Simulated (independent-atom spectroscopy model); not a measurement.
Simulated: angle-resolved photoelectron peak ratio of a uniform film on a substrate, with effective attenuation lengths from TPP-2M inelastic mean free paths (nominal band gaps) corrected for elastic scattering by the single-scattering albedo, Dirac-Hartree-Slater cross sections, magic-angle geometry in the dipole approximation. Angles are from the surface normal. Film ZrN (6.32 g/cm³) on Si (2.33 g/cm³), photon energy 5414.7 eV, peaks Zr 2p3/2 (film) and Si 1s (substrate).

Attenuation lengths: 4.19 nm for the film peak in the film, 4.64 nm for the substrate peak in the film and 6.42 nm in the substrate.

Q: The model is R = R∞·[1 − exp(−d/(L_f cos θ))]/exp(−d/(L_s cos θ)), with L_f and L_s the lengths of the film and substrate peaks in the film, and R∞ = 1.252 the ratio of the two bulk signals. How thick is the film?

```
emission angle (°)  film/substrate ratio
                 0                 0.190
                10                 0.193
                20                 0.203
                30                 0.221
                40                 0.252
                45                 0.275
                50                 0.305
                55                 0.346
```

A: d = 0.60 nm. At normal emission 1 − exp(−d/L_f) = 0.133 and exp(−d/L_s) = 0.879, which gives R ≈ 0.190.
